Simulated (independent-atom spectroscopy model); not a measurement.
**X-ray fluorescence of CuH₄Cl₂O₂**

Material: CuH₄Cl₂O₂, density 2.417 g/cm³ (from a DFT-relaxed cell). Simulated primary fluorescence of a thick homogeneous sample (Sherman equation, xraylib cascade cross sections); no secondary enhancement or detector response. Only a fixed set of main lines is modelled (Kα, Kβ; from Sc Lℓ, Lη, Lα, Lβ1-4,6,15, Lγ1-3; from Gd Mα and Mβ, which are rough), and Siegbahn partners within 80 eV are merged at their weighted mean. Lines under 1 keV or 0.3 % are left out.

Conditions: 15 keV photons, incidence 60°, take-off 40° from the surface.

| energy (keV) | assignment | relative intensity | depth (μm) |
| --- | --- | --- | --- |
| 2.622 | Cl Kα1,2 | 1.0 | 4.6 |
| 8.041 | Cu Kα1,2 | 100.0 | 29 |
| 8.905 | Cu Kβ1,3 | 16.3 | 35 |

The depth is the 1/e sampling depth of each line in this geometry.

Task: How do the shares of the listed intensity compare with the atomic fractions?

Result: Cu: 99.1 % of the intensity, 11.1 % of the atoms; Cl: 0.9 % of the intensity, 22.2 % of the atoms. Excitation, fluorescence yield and absorption in the matrix differ from line to line. No peak is listed for H, O (not excited, outside the range or under the cut).
